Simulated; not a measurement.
**Structure search for CaTaO**

The calculation used an electronic-structure code, DFT PBE, scalar-relativistic, plane waves, PAW. Settings: cutoff 420 eV, Γ-centred meshes spaced at most about 0.3 Å⁻¹, and about 0.25 Å⁻¹ or finer for metals (2π included), Gaussian smearing. No spin polarisation.

Formation energies are uncorrected and refer to the elements' standard structures at the same level (O₂ as a molecule).

All energies are static (0 K, no zero-point motion). Larger cells and other orderings weren't all tried, so the list isn't exhaustive. Spin–orbit coupling, which can matter for Ta, is left out. In P4/mmm at 16.2 Å³/atom, P4/mmm at 24.6 Å³/atom an odd number of electrons in the primitive cell allows no gap without spin; a larger cell or a magnetic state could open one. A magnetic state wasn't ruled out in cells without spin, among them P4/mmm at 16.2 Å³/atom, P4/mmm at 24.6 Å³/atom.

Invented guesses were relaxed alike, and ends that match in structure were merged. ΔE counts from the first row. Coordination counts O atoms around Ca and Ta (those within 1.25 times the shortest such distance or 1.15 times the sum of covalent radii; the shortest distance is added where it is long for a bond). The ends were matched against large subsets of the Crystallography Open Database and the Materials Project, so a missing match doesn't prove that a structure is unreported.

```tsv
#	reached from	type and space group	atoms	Å³/atom	coordination	ΔE (meV/atom)	gap on mesh (eV)	in databases
1	CeCdIn type (P-3m1)	P-3m1 (No. 164)	6	20.4	Ca 3, Ta 1	0	0.00	no match
2	LuCoC type (P4/mmm)	P4/mmm (No. 123)	3	16.2	Ca 4, Ta 2	119	0.00	no match
3	CaNiN type (P4_2/mmc)	P4_2/mmc (No. 131)	6	18.0	Ca 4, Ta 2	298	0.00	no match
4	DyCoC type (P4/mmm)	P4/mmm (No. 123)	3	24.6	Ca 4, Ta 8 from 4.5 Å	1121	0.00	no match
```

The lowest: Space group P-3m1 (No. 164), trigonal, a = 3.492 Å, c = 11.603 Å. Ca has 3 O at 2.22 Å, 6 Ca at 3.49 Å, 3 Ta at 3.58 Å and 1 Ca at 3.79 Å; Ta has 1 O at 2.03 Å, 3 Ta at 2.77 Å, 6 Ta at 3.49 Å and 3 Ca at 3.58 Å; around O lie 1 Ta at 2.03 Å and 3 Ca at 2.22 Å. Its energy over the elements is −1.35 eV/atom. It lies below the elements, which doesn't yet make it stable against other compounds or structures. An observed structure of this formula, if there is one, may be missing.

```yaml
crystal:
  lattice:
    - [3.49154, 0.00000, 0.00000]
    - [-1.74577, 3.02376, 0.00000]
    - [0.00000, 0.00000, 11.60276]
  atoms:
    - { symbol: Ca, position: [0.00000, 0.00000, 0.16325] }
    - { symbol: Ca, position: [0.00000, 0.00000, 0.83675] }
    - { symbol: Ta, position: [0.66667, 0.33333, 0.41788] }
    - { symbol: Ta, position: [0.33333, 0.66667, 0.58212] }
    - { symbol: O, position: [0.33333, 0.66667, 0.75699] }
    - { symbol: O, position: [0.66667, 0.33333, 0.24301] }
```

The second: Space group P4/mmm (No. 123), tetragonal, a = 3.419 Å, c = 4.170 Å. Ca has 4 O at 2.42 Å, 8 Ta at 3.19 Å and 4 Ca at 3.42 Å; around Ta lie 2 O at 2.09 Å, 8 Ca at 3.19 Å and 4 Ta at 3.42 Å; O is surrounded by 2 Ta at 2.09 Å and 4 Ca at 2.42 Å. Counting O atoms around Ca and Ta, the first has Ca 3, Ta 1 and the second has Ca 4, Ta 2. Cells relaxed within their symmetry can be saddle points. Some types were kept out of the candidates beforehand, so the set may lack a known form.
